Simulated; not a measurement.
Given:

YP:
Space group Fm-3m (No. 225); a = b = c = 5.670 Å, α = β = γ = 90.00°

| atom | site | symmetry | x | y | z |
|---|---|---|---|---|---|
| Y | 4a | m-3m | 0.0000 | 0.0000 | 0.0000 |
| P | 4b | m-3m | 0.5000 | 0.5000 | 0.5000 |
(The calculation used a cell of 2 atoms; values per cell refer to that cell.)

This is the PBE-relaxed structure.

Q: All from plane-wave PAW PBE, unless another level is named. Estimate the electronic character.

A: metallic (no gap).

Q: What about the formation energy from the elements (no fitted shifts)?

A: -1.67 eV/atom.

Q: Next, the density of states at the Fermi level?

A: 0.10 states/eV per atom (mean over ±0.08 eV).

Q: And the Z2 indices of the occupied bands with spin–orbit coupling?

A: 0;(000).

Q: And the gap with spin–orbit coupling?

A: none (metallic).

The first step of the workflow began from a Materials Project structure, measured or hypothetical; the Crystallography Open Database files this formula in space group No. 225, but the cells were not matched. Its standing as an ambient phase is unchecked. The cell was relaxed with PBE under the symmetry of its start; of distortions, only those at the zone centre were tested. The run is not spin-polarised. The references are the lowest solids computed at this level, not always the standard phases. Scalar-relativistic: spin–orbit coupling is off unless named, which matters more the heavier the elements.

Potentials: the later of the program's two PAW sets.
